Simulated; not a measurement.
# W2Cl and its competing phases

Theory: DFT PBE, scalar-relativistic, plane waves, PAW. Settings: cutoff 420 eV, Γ-centred meshes spaced at most about 0.3 Å⁻¹, and about 0.25 Å⁻¹ or finer for metals (2π included), Gaussian smearing. No spin polarisation.

The zero of energy is the elements' standard structures at the same level (Cl₂ as a molecule); no fitted shifts are applied.

Temperature and zero-point effects are left out. No dispersion correction is applied, so the spacing and binding between layers, chains or molecules are poorly described (WCl2 Cmce). These runs have no spin–orbit coupling, which can matter for W. In W2Cl P-3m1 an odd number of electrons in the primitive cell allows no gap without spin; a larger cell or a magnetic state could open one. A magnetic state wasn't ruled out in cells without spin, among them W2Cl P-3m1.

The competitors are the elements and 4 reference phases of this chemical system (from databases or known types: WCl2, WCl4, WCl5, WCl6), relaxed at the same level; other known phases may be missing.

The candidate was reached from: Te2Rh type (P-3m1).

```cif
data_structure
_symmetry_space_group_name_H-M 'P-3m1'
_symmetry_Int_Tables_number 164
_cell_length_a 3.2292
_cell_length_b 3.2292
_cell_length_c 6.1898
_cell_angle_alpha 90.000
_cell_angle_beta 90.000
_cell_angle_gamma 120.000
_cell_volume 55.90
loop_
_atom_site_label
_atom_site_type_symbol
_atom_site_symmetry_multiplicity
_atom_site_Wyckoff_symbol
_atom_site_fract_x
_atom_site_fract_y
_atom_site_fract_z
_atom_site_occupancy
W1 W 2 d 0.33333 0.66667 0.36858 1
Cl1 Cl 1 a 0.00000 0.00000 0.00000 1
```

Question: Into what would it decompose?

Answer: Its formation energy is 0.404 eV/atom. The lowest competing mixture at this composition is this:

| phase | space group | source | share of atoms | ΔE_f (eV/atom) |
| --- | --- | --- | --- | --- |
| W | - | element | 0.5000 | 0.000 |
| WCl2 | Cmce (No. 64) | Materials Project | 0.5000 | -0.778 |

The mixture lies at -0.389 eV/atom, and the candidate lies 0.79 eV/atom above it. The candidate matches no cell in the subsets of the Crystallography Open Database and the Materials Project at hand. The margin is far too high for a likely synthesis.
